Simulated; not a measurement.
# TiGe6Mo2 and its competing phases

Method: DFT PBE, scalar-relativistic, plane waves, PAW. Settings: cutoff 420 eV, Γ-centred meshes spaced at most about 0.3 Å⁻¹, and about 0.25 Å⁻¹ or finer for metals (2π included), Gaussian smearing. No spin polarisation.

The zero of energy is the elements' standard structures at the same level; no fitted shifts are applied.

These are static total energies at zero pressure.

The competitors are the elements and 11 reference phases of this chemical system (from databases or known types, among them Ge2Mo, Ge3Mo5, GeMo3, Ti5Ge3, Ti5Ge4, Ti6Ge5, TiGe, TiGe2), relaxed at the same level; other known phases may be missing.

The candidate was reached from: Ti/Mo ordered on a cell of Ge2Mo.

```
CELL_PARAMETERS angstrom
0.00000 4.17853 7.09520
2.37355 0.00000 7.09520
2.37355 4.17853 0.00000
ATOMIC_POSITIONS crystal
Ti 0.00000 0.00000 0.00000
Ge 0.66222 0.33778 0.66222
Ge 0.99478 0.67041 0.32960
Ge 0.32960 0.00522 0.99478
Ge 0.33778 0.66222 0.33778
Ge 0.67041 0.99478 0.00522
Ge 0.00522 0.32960 0.67041
Mo 0.33273 0.33273 0.66727
Mo 0.66727 0.66727 0.33273
```

Question: Into what would it decompose?

Answer: Its formation energy is -0.202 eV/atom. The lowest competing mixture at this composition is this:

```tsv
phase	space group	source	share of atoms	ΔE_f (eV/atom)
Ge2Mo	Pnma (No. 62)	Materials Project	0.6667	-0.162
TiGe2	Fddd (No. 70)	COD	0.3333	-0.424
```

The mixture lies at -0.249 eV/atom, and the candidate lies 47 meV/atom above it. The candidate matches no cell in the subsets of the Crystallography Open Database and the Materials Project at hand. That margin is within the range where metastable phases are often made. Whether it is a true minimum wasn't tested by phonons.
